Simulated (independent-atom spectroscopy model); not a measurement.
Simulated ion backscattering from a thin film (Rutherford cross sections with L'Ecuyer screening, mean atomic weights, no energy loss or resonances); ideal resolution, and atoms about as light as the ion give no peak. Conditions: 0.3 MeV ¹H ions, scattering angle 170°.

Question: Which composition gives this spectrum?

```csv
energy (keV),relative intensity
286.3,25.6
290.7,100.0
291.8,66.1
```

In this model the signal per atom, relative to the largest, is 0.387 for the peak at 286.3, 0.756 for the peak at 290.7, 1.00 for the peak at 291.8.

A. RbNdTe₄
B. RbNdTe₂
C. Rb₂Nd₃Te₃
D. Rb₂NdTe₂

Answer: B. Assignments: 286.3 Rb, 290.7 Te, 291.8 Nd. Intensity over signal per atom gives Rb 25.6/0.387 ≈ 66, Te 100.0/0.756 ≈ 130, Nd 66.1/1.00 ≈ 66, in the ratio 1 : 2 : 1.
